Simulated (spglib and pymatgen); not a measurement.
```
CELL_PARAMETERS angstrom
     -2.86657     5.29006     2.77871
      2.86657    -5.29006     2.77871
      2.86657     5.29006    -2.77871
ATOMIC_POSITIONS crystal
  Be 0.25000 0.25000 0.00000
  Be 0.75000 0.75000 0.00000
  Br 0.11339 0.20952 0.32291
  Br 0.88661 0.79048 0.67709
  Br 0.38661 0.70952 0.09613
  Br 0.61339 0.29048 0.90387
```

Problem. Compute the reciprocal basis b1, b2, b3 (a_i·b_j = 2π δ_ij).

Solution. rows in 1/Å:
```
0.0000  0.5939  1.1306
1.0959  0.0000  1.1306
1.0959  0.5939  0.0000
```

Zone volume 1.472 Å⁻³.

Problem. How many irreducible k-points remain of a Γ-centred 8×8×8 mesh, with time reversal?

Solution. 95 of 512.

The structure is the DFT-relaxed one (GGA, GGA+U or r2SCAN) of Materials Project entry mp-30139. Analysis: spglib and pymatgen, 0.01 Å.
